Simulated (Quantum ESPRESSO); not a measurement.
```yaml
crystal:
  lattice:
    - [4.74093, 0.00000, 0.00000]
    - [0.00000, 4.90658, 0.00000]
    - [0.00000, 0.00000, 7.67310]
  atoms:
    - { symbol: Te, position: [0.72205, 0.52830, 0.37650] }
    - { symbol: Te, position: [0.77795, 0.47170, 0.87650] }
    - { symbol: Te, position: [0.22205, 0.97170, 0.62350] }
    - { symbol: Te, position: [0.27795, 0.02830, 0.12350] }
    - { symbol: O, position: [0.52624, 0.12974, 0.94291] }
    - { symbol: O, position: [0.97376, 0.87026, 0.44291] }
    - { symbol: O, position: [0.02624, 0.37026, 0.05709] }
    - { symbol: O, position: [0.47376, 0.62974, 0.55709] }
    - { symbol: O, position: [0.39892, 0.24682, 0.31110] }
    - { symbol: O, position: [0.10108, 0.75318, 0.81110] }
    - { symbol: O, position: [0.89892, 0.25318, 0.68890] }
    - { symbol: O, position: [0.60108, 0.74682, 0.18890] }
```
Geometry: a computed entry of the Materials Project; it was not checked against measured cells. It is TeO2 in P2₁2₁2₁; whether this form has been observed was not checked. Stability against distortions was not tested. Forces on the atoms reach 1.61 eV/Å at this level.

A lattice sum over point charges, one formal value an element (Te +4, O -2), with no Sternheimer factor, costs far less than a self-consistent run. Taken along the main axis of each site's self-consistent tensor, it gives:

| site | V along that axis, point charges (a.u.) |
|---|---|
| Te (atoms 1, 2, 3, 4) | 0.030 |
| O1 (atoms 5, 6, 7, 8) | 0.183 |
| O2 (atoms 9, 10, 11, 12) | 0.192 |

### Question
How do the values of a PBE PAW density (pw.x of a modified build of Quantum ESPRESSO, JTH datasets) with the all-electron reconstruction of Petrilli and co-workers compare?

### Answer
```tsv
site	Vzz, PAW (a.u.)	PAW over point charges
Te	-4.853	-160
O1	1.366	7.5
O2	1.378	7.2
```
Along that axis the sign differs on Te.  Cores are frozen. Against all-electron runs on small test molecules, this scheme's |Vzz| missed by −2 to +6 % on O. Te had no test against all-electron runs. Spin–orbit coupling is left out, a limit on Te.
